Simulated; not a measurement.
Formation energies at 0 K from plane-wave PAW PBE, against the elements in the same set-up, with no fitted corrections:

| phase | ΔH_f (eV/atom) |
|---|---|
| Mg3Sc, Cu3Au type | -0.033 |
| MgSc2, Cmcm (Mg on 4c, Sc on 4c, Sc on 4c) | -0.034 |
| MgSc, CsCl type | -0.039 |

Task: Is MgSc, CsCl type stable against these phases and the elements?

Result: The lowest competing mixture is 0.60 MgSc2 + 0.40 Mg3Sc (fractions of atoms) at -0.034 eV/atom, so it lies 5 meV/atom below it and is stable within this set. The full set behind this holds at least three quarters of the ordered compounds of these elements in the selection from the Crystallography Open Database that was checked; others could change the result.

Standing as an ambient phase not checked: MgSc, CsCl type; Mg3Sc, Cu3Au type; MgSc2, Cmcm (Mg on 4c, Sc on 4c, Sc on 4c). Began spin-polarised and lost the moments: MgSc2, Cmcm (Mg on 4c, Sc on 4c, Sc on 4c). All cells were relaxed under the symmetry of their starts (and spin orders); stability against distortions was not tested throughout. Rows with no word on spin ran without spin polarisation.

Potentials: the later of the program's two PAW sets.

Formation energies count from the lowest solids of the elements computed at the same level, not from gases.
